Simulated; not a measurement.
# Settings compared: Cs₂RhI₆

input.yaml:

```yaml
crystal:
  lattice:
    - [8.184684, 0.0, 0.0]
    - [-4.092342, 7.088148, 0.0]
    - [0.0, 0.0, 6.567048]
  atoms:
    - { symbol: Rh, position: [0.0, 0.0, 0.5] }
    - { symbol: Cs, position: [0.6667, 0.3333, 0.19957] }
    - { symbol: Cs, position: [0.3333, 0.6667, 0.80043] }
    - { symbol: I, position: [0.1497, 0.2995, 0.2862] }
    - { symbol: I, position: [0.7005, 0.8502, 0.2862] }
    - { symbol: I, position: [0.1498, 0.8503, 0.2862] }
    - { symbol: I, position: [0.2995, 0.1497, 0.7138] }
    - { symbol: I, position: [0.8502, 0.7005, 0.7138] }
    - { symbol: I, position: [0.8503, 0.1498, 0.7138] }
  symmetry: { tolerance: 0.0003 }
kpoints:
  mp_grid: { grid: [3, 3, 3], shift: [0, 0, 0] }
magnetization:
  spin_polarized: false
scf:
  occupations: { method: fermi_dirac, width: 0.0949 }
hamiltonian:
  pseudopotentials: { kind: paw }
  xc: pbe
basis:
  ecutwfc: 420
output:
  forces: true
  stress: true
  eigenvalues: true
```

Run with:

```bash
dft run input.yaml --threads 1 --pin off --max-ram 2560MiB --backend cpu --events-out ev --progress --plain --runs-dir out
```

Origin of the cell: a known structure type with other elements, at an estimated volume, so it need not be a known compound.

Output of this run (shortened):

```
SCF iter   1: F=—  HF=-62827.964554 eV  Δρ=4.38e-3  dr2=1.79e-1  defer=28
SCF iter   2: F=—  HF=-62827.946294 eV  Δρ=2.81e-3  dr2=3.43e-2  defer=34
SCF iter   3: F=—  HF=-62827.947048 eV  Δρ=1.11e-3  dr2=7.95e-3  defer=15
SCF iter   4: F=—  HF=-62827.946359 eV  Δρ=2.83e-4  dr2=6.21e-4  defer=15
SCF iter   5: F=—  HF=-62827.946323 eV  Δρ=2.51e-5  dr2=3.00e-6  defer=15
SCF iter   6: F=—  HF=-62827.946416 eV  Δρ=1.19e-5  dr2=6.71e-7  defer=15
SCF iter   7: F=-62827.946416 eV  HF=-62827.946416 eV  Δρ=4.32e-6  dr2=8.18e-8
SCF 1 converged in 7 iterations: F = -62827.946416 eV  dr2 = 8.18e-8
SCF converged after 7 iterations
Free energy (F): -62827.946416 eV
Harris-Foulkes:  -62827.946416 eV  (|F-HF|=5.54e-8)
Internal energy: -62827.696169 eV  (E = F + TS)
E sigma→0 (E₀):  -62827.821293 eV
Entropy (-TS):   -0.250247 eV (-27.805 meV/atom)
Fermi energy:    5.258009 eV
--- Per-component energies (eV) ---
  E_band       = -2765.826213
  E_kinetic    = 2000.944964
  E_local      = -19807.796126  (includes V_loc(G=0)·N_el)
  E_nonlocal   = -128.104647
  E_hartree    = 9644.437761
  E_xc         = -1341.414727
  E_vxc        = -1306.362826  (∫ρ·V_xc dr)
  E_paw        = -42619.090663  (= ΣΔE_a)
  E_vpaw       = -2813.387362  (= ΣTr[D̂ρ^β])
  E_aug_tail   = 0.000835  (compensation charges beyond the density's cutoff)
  E_ewald      = -10576.673566
  E_smearing   = -0.250247  (= −TS)
  Σ components = -62827.946416   (vs F -62827.946416, Δ=0.00e0)
--- Forces (eV/Å), atoms counted from 1 ---
  atom   1  Rh     0.000000     0.000000     0.000000
  atom   2  Cs     0.000000    -0.000000     0.187953
  atom   3  Cs    -0.000000     0.000000    -0.187953
  atom   4  I      0.000000     1.400585    -1.022862
  atom   5  I     -1.212942    -0.700292    -1.022862
  atom   6  I      1.212942    -0.700292    -1.022862
  atom   7  I      1.212942     0.700292     1.022862
  atom   8  I      0.000000    -1.400585     1.022862
  atom   9  I     -1.212942     0.700292     1.022862
  max |Σ_I F_I| component: 6.66e-16 eV/Å
--- Stress (GPa, compression-positive) ---
        3.497613       0.000000       0.000000
        0.000000       3.497613      -0.000000
        0.000000      -0.000000       4.084087
  P = ⅓ Tr σ = 3.6931 GPa (36.931 kbar)
```

The same input was run again with these changes:

1. `kpoints.mp_grid.grid` [3, 3, 3] → [2, 2, 2]; `scf.eigensolver.kind` default → davidson; `basis.precision` default → f64
2. `basis.ecutrho_ratio` default → 12; `scf.occupations.width` 0.0949 → 0.15
3. `scf.mixing.preconditioner` default → ldos; `crystal.symmetry` { tolerance: 0.0003 } → { detect: false }
4. `kpoints.mp_grid.grid` [3, 3, 3] → [1, 1, 1]; `scf.max_iter` default → 60

```tsv
run	end	SCF iterations	P (GPa)	max force component (eV/Å)	moment (μB)	ΔE(σ→0) (meV/atom)
base	converged	7	3.69	1.401	–	0
1	converged	8	3.70	1.391	–	0.99
2	converged	7	3.74	1.406	–	-6.23
3	converged	7	3.69	1.401	–	0.00
4	converged	8	4.73	1.406	–	127.08
```

Energies are compared only where functional, datasets, charge and starting cell are the same.

Not properties of the system: run 4 (one k-point for a small cell).

Caveats of the base run: no moments, though an odd count or open d shells may carry them; no spin-orbit coupling, though heavy elements are present; the k mesh is coarse if the cell is a metal.

The base run took 10 s on 1 thread of Arm Neoverse V2 (shared host), peak memory 0.69 GiB, from the program's own first density.
